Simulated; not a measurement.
Q: Formation energy from PBEsol minus that from r²SCAN (eV/atom), each on its own relaxed cell (plane waves, PAW; no spin–orbit coupling, no Hubbard U), over 26 phases of the class «carbides, borides and silicides»: what sign and size do you expect?

A: Mean -0.04 eV/atom, median -0.05 eV/atom, mean absolute 0.07 eV/atom; eight in ten lie between -0.13 and 0.05 eV/atom, and 35 % are above zero.

Some cases that may be named, with their rank among the 26 from the lowest: CoSi2, fluorite or antifluorite type -0.18 eV/atom (rank 1); Si2W, P6_222 (Si on 6j, W on 3d) -0.14 eV/atom (rank 2); TiSi, Pnma (Ti on 4c, Si on 4c) -0.05 eV/atom (rank 12); SiC3, P-4m2 (C on 1a, C on 2g, Si on 1c) -0.05 eV/atom (rank 13); TiC, rock salt 0.07 eV/atom (rank 25); HfC, zinc blende 0.19 eV/atom (rank 26).

The phases are those computed here (of each formula those with measured values and the lowest at some level among the phases kept, which need not be the true ground state), not a balanced benchmark, and neither functional is the truth. Pairs that end in unlike spin orders or unlike minima (c/a over 6 % apart, 30 % for weakly bound crystals), magnets with 4f shells, solids of gases and phases set aside for tests are left out.

Typed or built starts, not in the databases checked: SiC3, P-4m2 (C on 1a, C on 2g, Si on 1c); HfC, zinc blende. Not the usual ambient phase: Si2W, P6_222 (Si on 6j, W on 3d); HfC, zinc blende (hypothetical; real HfC has the rock salt structure). Standing as an ambient phase not checked: TiSi, Pnma (Ti on 4c, Si on 4c). All cells were relaxed under the symmetry of their starts (and spin orders); stability against distortions was not tested throughout. Named crystals with no word on spin ran without spin polarisation. Scalar-relativistic: spin–orbit coupling is off unless named, which matters more the heavier the elements.

Potentials: the earlier of the program's two PAW sets. The files were generated under PBE; for other functionals the program regenerates the frozen cores, and for LDA and PBEsol the local potential too.

The program is a plane-wave DFT code.

Formation energies count from the lowest solids of the elements computed at the same level, not from gases.
